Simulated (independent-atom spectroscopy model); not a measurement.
Electron backscattering and penetration of Ca₂RuN₃

Material: Ca₂RuN₃, density 4.154 g/cm³ (from a DFT-relaxed cell). Monte Carlo simulation with 6000 electron tracks, free-atom Dirac elastic cross sections and the Joy-Luo stopping power; no straggling, secondaries or channelling.

Input settings:

```yaml
task: "sem"
elements: ["Ca", "Ru", "N"]
counts: [2, 1, 3]
density: 4.154   # g/cm^3
beam_energy: [2, 3, 50]   # keV
tilt: 0   # deg
```

Beam tilt 0° from the normal.

```csv
beam (keV),backscatter coefficient,mean exit energy / beam energy,depth holding 99 % of tracks (nm),median deposition depth (nm),radius holding 90 % of exits (nm)
2,0.26,0.67,55,18,28
3,0.26,0.68,100,33,50
50,0.28,0.68,10000,3200,5900
```

Run: 1.5 s of CPU time on 1 thread of Intel(R) Xeon(R) Processor @ 2.60GHz (shared host), peak memory 0.87 GiB.
